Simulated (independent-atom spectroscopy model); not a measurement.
X-ray reflectivity of Si₃N₄ / In / AlN / MgO

Simulated: specular X-ray reflectivity by Parratt recursion with Névot-Croce roughness and Henke factors; no beam divergence or background; θ is the grazing angle of incidence, not 2θ. Photon energy 17479.3 eV; layers from the top.

```
layer  density (g/cm³)  thickness (nm)  roughness of its top (nm)
Si₃N₄             2.92            10.4                       0.83
   In             6.45            4.58                       0.51
  AlN             2.92            9.83                       0.85
  MgO             3.58       substrate                        0.7
```

| θ (°) | log₁₀ R |
| --- | --- |
| 0.07 | 0.00 |
| 0.09 | 0.00 |
| 0.11 | -0.01 |
| 0.13 | -0.46 |
| 0.15 | -0.71 |
| 0.17 | -1.42 |
| 0.19 | -1.36 |
| 0.21 | -1.33 |
| 0.23 | -1.47 |
| 0.25 | -1.69 |
| 0.27 | -1.98 |
| 0.29 | -2.42 |
| 0.31 | -2.85 |
| 0.33 | -2.75 |
| 0.35 | -2.69 |
| 0.37 | -2.85 |
| 0.39 | -3.11 |
| 0.41 | -3.34 |
| 0.43 | -3.57 |
| 0.45 | -4.02 |
| 0.47 | -4.69 |
| 0.49 | -4.71 |
| 0.51 | -4.95 |
| 0.53 | -5.71 |
| 0.55 | -4.47 |
| 0.57 | -4.07 |
| 0.59 | -3.99 |
| 0.61 | -4.09 |
| 0.63 | -4.28 |
| 0.65 | -4.50 |
| 0.67 | -4.73 |
| 0.69 | -4.90 |
| 0.71 | -4.88 |
| 0.73 | -4.81 |
| 0.75 | -4.84 |
| 0.77 | -4.98 |
| 0.79 | -5.16 |
| 0.81 | -5.30 |
| 0.83 | -5.45 |
| 0.85 | -5.67 |
| 0.87 | -5.94 |
| 0.89 | -6.15 |
| 0.91 | -6.23 |
| 0.93 | -6.17 |
| 0.95 | -6.02 |
| 0.97 | -5.93 |
| 0.99 | -5.94 |
| 1.01 | -6.05 |
| 1.03 | -6.23 |
| 1.05 | -6.41 |

The reflectivity stays below one half from 0.13° on. Away from its ends the grid shows 5 minima deeper than 0.02 in log₁₀ R, and log₁₀ R is -6.4 at 1.05°.
